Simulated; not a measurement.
A plane-wave DFT run (scalar-relativistic PAW potentials unless the input names others): input and command.

```yaml
crystal:
  lattice:
    - [6.4850213699, 0.0, 0.0]
    - [-3.2425106849, 5.6161932504, 0.0]
    - [0.0, 0.0, 4.7613869093]
  atoms:
    - { symbol: Ti, position: [0.6666666667, 0.3333333333, 0.25] }
    - { symbol: Ti, position: [0.3333333333, 0.6666666667, 0.75] }
    - { symbol: Cd, position: [0.352863673, 0.1764318365, 0.75] }
    - { symbol: Cd, position: [0.8235681635, 0.1764318365, 0.75] }
    - { symbol: Cd, position: [0.8235681635, 0.647136327, 0.75] }
    - { symbol: Cd, position: [0.647136327, 0.8235681635, 0.25] }
    - { symbol: Cd, position: [0.1764318365, 0.8235681635, 0.25] }
    - { symbol: Cd, position: [0.1764318365, 0.352863673, 0.25] }
basis:
  ecutwfc: 420
kpoints:
  mp_grid: { grid: [0, 9, 8] }
hamiltonian:
  xc: pbe
scf:
  occupations: { method: gaussian, width: 0.1 }
  max_iter: 75
output:
  forces: true
  eigenvalues: true
  stress: true
```

```bash
dft run input.yaml --threads 1 --pin off --max-ram 2560MiB --backend cpu --events-out ev --progress --plain --runs-dir out
```

Problem. Will this input run?

Solution. The program refuses it, because of a mesh with a zero (kpoints.mp_grid.grid: [9, 9, 8] → [0, 9, 8]). With the sound run's settings it is accepted.

Abridged log:
```
Error: invalid value for `kpoints.mp_grid.grid`: each dimension must be in 1..=255
```